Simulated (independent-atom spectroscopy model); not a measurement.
**X-ray reflectivity of CoSi₂ / NbN / InSb / GaAs**

Model calculation of the specular X-ray reflectivity by Parratt recursion with Névot-Croce roughness and Henke factors; no beam divergence or background; θ is the grazing angle of incidence, not 2θ. Photon energy 8047.8 eV; layers from the top.

```csv
layer,density (g/cm³),thickness (nm),roughness of its top (nm)
CoSi₂,4.45,2.62,0.54
NbN,7.79,2,0.14
InSb,5.34,4.88,0.5
GaAs,5.32,substrate,0.4
```

(θ (°), log₁₀ R): (0.100, -0.02), (0.150, -0.03), (0.200, -0.05), (0.250, -0.08), (0.300, -0.17), (0.350, -0.70), (0.400, -0.96), (0.450, -1.19), (0.500, -1.42), (0.550, -1.67), (0.600, -1.93), (0.650, -2.21), (0.700, -2.50), (0.750, -2.81), (0.800, -3.14), (0.850, -3.49), (0.900, -3.83), (0.950, -3.99), (1.000, -3.87), (1.050, -3.70), (1.100, -3.56), (1.150, -3.47), (1.200, -3.43), (1.250, -3.43), (1.300, -3.45), (1.350, -3.50), (1.400, -3.57), (1.450, -3.66), (1.500, -3.75), (1.550, -3.84), (1.600, -3.93), (1.650, -4.02), (1.700, -4.12), (1.750, -4.23), (1.800, -4.35), (1.850, -4.49), (1.900, -4.64), (1.950, -4.81), (2.000, -4.98), (2.050, -5.14)

The reflectivity stays below one half from 0.35° on. Away from its ends the grid shows 1 minimum deeper than 0.02 in log₁₀ R, and log₁₀ R is -5.1 at 2.05°.
